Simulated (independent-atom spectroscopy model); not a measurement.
**CsRb₂ScF₆: electron backscattering and penetration**

Material: CsRb₂ScF₆, density 3.383 g/cm³ (from a DFT-relaxed cell). Monte Carlo simulation with 6000 electron tracks, free-atom Dirac elastic cross sections and the Joy-Luo stopping power; no straggling, secondaries or channelling.

Beam tilt 70° from the normal.

```tsv
beam (keV)	backscatter coefficient	mean exit energy / beam energy	depth holding 99 % of tracks (nm)	median deposition depth (nm)	radius holding 90 % of exits (nm)
3	0.55	0.77	110	25	74
20	0.59	0.82	2500	610	1500
30	0.59	0.82	4800	1200	2800
```

Run: 1.3 s of CPU time on 1 thread of Intel(R) Xeon(R) Processor @ 2.60GHz (shared host), peak memory 0.87 GiB.
